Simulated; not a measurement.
Data:

MoRu:
```
MoRu
1.0
    0.00000     2.52159     2.52159
    2.52159     0.00000     2.52159
    2.52159     2.52159     0.00000
Ru Mo
1 1
Direct
  0.00000   0.00000   0.00000
  0.50000   0.50000   0.50000
```

This is the PBEsol-relaxed structure.

Task: All from PBEsol in a plane-wave PAW code, unless another level is named. Estimate the bulk modulus (Birch–Murnaghan fit).

Result: 236 GPa.

Task: And the elastic constants (relaxed ions, GPa)?

Result: C11 = 286, C12 = 211, C44 = -27.4.

Task: Give the highest zone-centre frequency.

Result: 92 cm^-1.

Space group Fm-3m (rock salt). The start of the workflow was typed in or built on a structure type; neither database checked (COD, Materials Project) lists it. Whether it is the stable phase at ambient conditions was not checked. Symmetry was held in the PBEsol relaxation. At this level the phase is mechanically unstable. The run is not spin-polarised. Its formation energy is positive at this level, so the cell may be metastable or incomplete. As this level gives no gap, shear constants depend on the k-mesh and smearing (Fermi–Dirac, 0.1 eV here). As this level gives no gap, phonon frequencies hold no LO–TO term and depend on the k-mesh and smearing (Fermi–Dirac, 0.1 eV here).

Potentials: the earlier of the program's two PAW sets. The files were generated under PBE; for other functionals the program regenerates the frozen cores, and for LDA and PBEsol the local potential too.
